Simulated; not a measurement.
Q: ZrPbO₃ (cubic perovskite, Pm-3m) is relaxed with plane-wave PAW r²SCAN. What lattice parameters of the conventional cell result?

A: a = 4.160 Å.

Q: Is it a metal or does it have a gap at this level?

A: A gap of 2.85 eV, indirect.

The workflow started from a Materials Project entry (that database holds measured and hypothetical structures alike); the Crystallography Open Database copy checked does not list it. COD files the formula under space group No. 38, 55. Its standing as an ambient phase is unchecked. Symmetry was held in the r²SCAN relaxation; its stability against distortions is not shown here. The run is not spin-polarised. Spin–orbit coupling is left out wherever it is not named.

Potentials: the later of the program's two PAW sets.
